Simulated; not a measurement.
**Zone-centre modes in CsRb2AlCl6**

These are results of DFT PBE, scalar-relativistic, plane waves, PAW, not measurements. Settings: plane waves to 420 eV, k-mesh 4×4×4 (Γ-centred), Gaussian smearing 0.05 eV. No spin polarisation.

Reference structure (relaxed at this level; it needn't be the usual structure):

```
Cs Rb Al Cl
1.0
     0.00000    5.58183    5.58183
     5.58183    0.00000    5.58183
     5.58183    5.58183    0.00000
Cs Rb Al Cl
1 2 1 6
Cartesian
  5.5818 5.5818 5.5818
  8.3727 8.3727 8.3727
  2.7909 2.7909 2.7909
  0.0000 0.0000 0.0000
  2.3474 5.5818 5.5818
  5.5818 5.5818 2.3474
  8.8163 5.5818 5.5818
  5.5818 2.3474 5.5818
  5.5818 8.8163 5.5818
  5.5818 5.5818 8.8163
```

Harmonic modes by finite displacements of 0.02 Å, without the LO–TO term.

At this geometry, is the structure stable against these modes?

No: 6 modes are unstable, the strongest at 54i cm⁻¹.

List the wavenumbers in cm⁻¹.

54i, 54i, 54i, 24i, 24i, 24i, 0, 0, 0, 9, 9, 9, 81, 81, 81, 92, 92, 92, 157, 157, 157, 201, 201, 215, 215, 215, 294, 328, 328, 328.

Cost: 1 run of about 3.1 core-minutes, on Intel Xeon Processor @ 2.50GHz (Skylake/Cascade Lake) (shared hosts).